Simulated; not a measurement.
A starting guess for Ta:

```yaml
crystal:
  lattice:
    - [-1.65500, 1.65500, 1.65500]
    - [1.65500, -1.65500, 1.65500]
    - [1.65500, 1.65500, -1.65500]
  atoms:
    - { symbol: Ta, position: [0.00000, 0.00000, 0.00000] }
```

Task: What pressure does LDA in a plane-wave PAW code find here?

Result: -10.1 GPa.

Task: Cell and atoms are relaxed under the start's symmetry. What changes?

Result: The volume shrinks by 4.9 % and the energy changes by -29 meV/atom; space group Im-3m. Structure at the end of this first relaxation, on a 14×14×14 k-mesh:
```yaml
crystal:
  lattice:
    - [-1.62774, 1.62774, 1.62774]
    - [1.62774, -1.62774, 1.62774]
    - [1.62774, 1.62774, -1.62774]
  atoms:
    - { symbol: Ta, position: [0.00000, 0.00000, 0.00000] }
```

The LDA relaxation kept the symmetry of its start. No spin polarisation was allowed. Scalar-relativistic: spin–orbit coupling is off unless named, which matters more the heavier the elements.

Potentials: the earlier of the program's two PAW sets. The files were generated under PBE; for other functionals the program regenerates the frozen cores, and for LDA and PBEsol the local potential too.
